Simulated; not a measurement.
The following input was run with an electronic-structure code.

```yaml
crystal:
  lattice:
    - [0.0, 2.5629607015, 2.5629607015]
    - [2.8045089116, 0.0, 2.5629607015]
    - [2.8045089116, 2.5629607015, 0.0]
  atoms:
    - { symbol: Na, position: [0.0, 0.0, 0.0] }
    - { symbol: B, position: [0.5, 0.5, 0.5] }
basis:
  ecutwfc: 420
kpoints:
  mp_grid: { grid: [12, 12, 12] }
hamiltonian:
  xc: pbe
scf:
  occupations: { method: gaussian, width: 0.1 }
output:
  forces: true
  stress: true
  eigenvalues: true
```

Command:
```bash
dft run input.yaml --threads 1 --pin off --max-ram 1331MiB --backend cpu --events-out ev --progress --plain --runs-dir out
```

The calculation used DFT PBE, scalar-relativistic, plane waves, PAW.

Abridged output:

```
Pseudopotentials: kind: paw
Pseudopotential: Na, paw, valence charge 9, recommended cutoff 420 eV (normal)
Pseudopotential: B, paw, valence charge 3, recommended cutoff 420 eV (normal)
Functional definition: PBE
Crystal: 2 atoms, lattice volume = 36.844 Å³
Basis set: ecut = 420 eV, 717 PW (Γ), exchange–correlation on 50×54×54 points (8 copies of the dense FFT grid, shifted against one another)
Bands: 10, of which v1, the nominal top of the filled ones, is band 6 counted from 1 (5 counted from 0)
Symmetry: 16 space group operations
Space group: I4/mmm (ITA 139), of the structure as read, at distance tolerance 3.3e-5 Å
k-points: 163 of 1728
Initial density: superposition of atomic densities (neutral atoms: chi_scale 0, normalization atom), corrected by the library's trained network
Initial wavefunctions: pseudopotential atomic-orbital guess
Functional: x = pbe(κ = 0.804, μ = 0.21951497), c = pbe(β = 0.06672455)
SCF iter   1: F=—  HF=-1638.568290 eV  |F-HF|=—  |Δ(HF+E_count)|=         —  Δρ=5.13e-3  dr2=1.30e-2  ethr=1.77e-3  ⟨swp⟩=5.2  Hψ=9052  notcnv=0
SCF iter   2: F=—  HF=-1638.565655 eV  |F-HF|=—  |Δ(HF+E_count)|=   2.63e-3  Δρ=2.85e-3  dr2=4.17e-3  ethr=1.08e-4  ⟨swp⟩=1.0  Hψ=2942  notcnv=0
SCF iter   3: F=—  HF=-1638.564551 eV  |F-HF|=—  |Δ(HF+E_count)|=   1.10e-3  Δρ=4.89e-4  dr2=1.52e-4  ethr=3.48e-5  ⟨swp⟩=1.9  Hψ=1879  notcnv=0
SCF iter   4: F=—  HF=-1638.564527 eV  |F-HF|=—  |Δ(HF+E_count)|=   2.41e-5  Δρ=1.55e-4  dr2=6.20e-6  ethr=1.27e-6  ⟨swp⟩=2.0  Hψ=1931  notcnv=0
SCF iter   5: F=—  HF=-1638.564518 eV  |F-HF|=—  |Δ(HF+E_count)|=   9.21e-6  Δρ=2.45e-5  dr2=1.91e-7  ethr=5.17e-8  ⟨swp⟩=2.0  Hψ=1865  notcnv=0
SCF iter   6: F=-1638.564518 eV  HF=-1638.564518 eV  |F-HF|=5.61e-9  |Δ(HF+E_count)|=   3.88e-8  Δρ=6.13e-6  dr2=1.83e-8  ethr=8.33e-10  ⟨swp⟩=5.4  Hψ=7132  notcnv=0
SCF 1 converged in 6 iterations: F = -1638.564518 eV  dr2 = 1.83e-8
SCF converged after 6 iterations
Free energy (F): -1638.564518 eV
Harris-Foulkes:  -1638.564518 eV  (|F-HF|=5.61e-9)
Internal energy: -1638.559025 eV  (E = F + TS)
E sigma→0 (E₀):  -1638.561771 eV
Entropy (-TS):   -0.005493 eV (-2.747 meV/atom)
Fermi energy:    3.003257 eV
--- Per-component energies (eV) ---
  E_band       = -216.845054
  E_kinetic    = 156.670482
  E_local      = -1373.470228  (includes V_loc(G=0)·N_el)
  E_nonlocal   = 131.413943
  E_hartree    = 496.536839
  E_xc         = -66.825608
  E_vxc        = -82.546440  (∫ρ·V_xc dr)
  E_paw        = -341.431644  (= ΣΔE_a)
  E_vpaw       = -41.989428  (= ΣTr[D̂ρ^β])
  E_aug_tail   = -0.000048  (compensation charges beyond the density's cutoff)
  E_ewald      = -641.452760
  E_smearing   = -0.005493  (= −TS)
--- Forces (eV/Å), atoms counted from 1 ---
  atom   1  Na     0.00000000     0.00000000     0.00000000
  atom   2  B      0.00000000     0.00000000     0.00000000
--- Stress (GPa, compression-positive) ---
       -2.794682       0.000000       0.000000
        0.000000       4.586556       0.000000
        0.000000       0.000000       4.586556
  P = ⅓ Tr σ = 2.1261 GPa (21.261 kbar)
--- Band table (eV; the first three rows and the last of 163) ---
  k-point 0: bands = ["-48.0644", "-19.9883", "-19.9883", "-19.9731", "-4.3043", "5.4746", "5.4746", "5.4838", "10.7786", "13.0431"]
  k-point 1: bands = ["-48.0643", "-19.9913", "-19.9884", "-19.9741", "-4.2159", "5.1474", "5.4130", "5.4377", "10.9642", "12.8923"]
  k-point 2: bands = ["-48.0638", "-20.0000", "-19.9886", "-19.9764", "-3.9563", "4.3209", "5.2378", "5.3405", "11.1498", "12.5540"]
  k-point 162: bands = ["-48.0610", "-20.0248", "-20.0248", "-19.9867", "-1.5505", "2.4147", "2.4147", "3.7249", "11.7005", "11.9818"]
```

Self-consistency was reached.

Time and hardware: the PBE single point behind this (2 atoms in its input) took 1.2 s of wall time on one thread (processor not recorded). The program was a development build.
